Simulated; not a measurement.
LiBeSb:
```
LiBeSb
1.0
    4.16137     0.00000     0.00000
   -2.08069     3.60385     0.00000
    0.00000     0.00000     6.77125
Li Be Sb
2 2 2
Direct
  0.00000   0.00000   0.65457
  0.00000   0.00000   0.15457
  0.66667   0.33333   0.50600
  0.33333   0.66667   0.00600
  0.66667   0.33333   0.88944
  0.33333   0.66667   0.38944
```

r²SCAN in a plane-wave PAW code gives a gap of 1.13 eV without spin–orbit coupling, maximum at Γ, minimum at M.

What happens when spin–orbit coupling is switched on?

The gap shrinks by 0.19 eV, to 0.94 eV; maximum on the Γ–M line, 3 % of the way from Γ, minimum at M.

Space group P6_3mc. The first step of the workflow began from a Materials Project structure, measured or hypothetical; the Crystallography Open Database files this formula in space group No. 186, but the cells were not matched. Its standing as an ambient phase is unchecked. The cell was relaxed with r²SCAN under the symmetry of its start; of distortions, only those at the zone centre were tested.

Potentials: the later of the program's two PAW sets.
